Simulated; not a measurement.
The relaxed structure here is a generated cell of BAs: the first start was made by placing the elements on the sites of a structure type, and the end was not matched to a known phase here, so it may be hypothetical. Known forms of BAs include space group No. 216.

A relaxed structure of BAs. Space group P4₂/mnm (No. 136). Calculation: PBE (plane waves to 420 eV, PAW, scalar-relativistic).

```xyz
8
Lattice="4.4824 0.0000 0.0000 0.0000 4.4824 0.0000 0.0000 0.0000 5.6766" Properties=species:S:1:pos:R:3 pbc="T T T"
B      2.8532     1.6292     2.8383
B      1.6292     2.8532     2.8383
B      3.8704     3.8704     0.0000
B      0.6120     0.6120     0.0000
As     0.0000     2.2412     4.2575
As     2.2412     0.0000     4.2575
As     0.0000     2.2412     1.4192
As     2.2412     0.0000     1.4192
```

* **Volume per atom**: 14.26 Å³
* **Density**: 4.99 g/cm³
* **Band gap**: zero (metallic)
* **Density of states at the Fermi level**: about 0.21 states/eV/atom (0.05 eV Fermi–Dirac broadening, 11×11×8 k-mesh)
* **Shortest distances**: B–B 1.73 Å; As–B 2.25 Å; As–As 2.84 Å
* **k-mesh**: 11×11×8

Band energies at high-symmetry points (eV from the Fermi level; labels of this space group; no spin-orbit coupling), from −5 eV up to 3.5 eV:

```
point                                                                 energies
-----  -----------------------------------------------------------------------
Γ      -4.67 -4.59 -3.83 -3.83 -3.35 -3.35 -2.02 1.12 1.12 1.70 1.70 2.00 3.05
X            -2.85 -2.85 -2.24 -2.24 -1.79 -1.79 1.42 1.42 2.38 2.38 2.80 2.80
M              -3.86 -3.86 -0.92 -0.92 2.11 2.11 2.14 2.14 3.15 3.15 3.19 3.19
Z            -3.57 -3.57 -2.05 -2.05 -1.19 -1.19 0.35 0.35 1.74 1.74 3.07 3.07
R                  -4.56 -4.56 -4.08 -4.08 -2.89 -2.89 -2.38 -2.38 -0.21 -0.21
A          -3.60 -3.60 -3.00 -3.00 -2.00 -2.00 -0.68 -0.68 1.47 1.47 2.19 2.19
```

No spin polarisation in the result.

The run could not lose the symmetry of its start: the end is stationary, and may be a saddle point rather than a minimum.

It was reached from a disturbed copy of a P4₂/mmc (No. 131) cell, against which it lies -0.36 eV/atom.
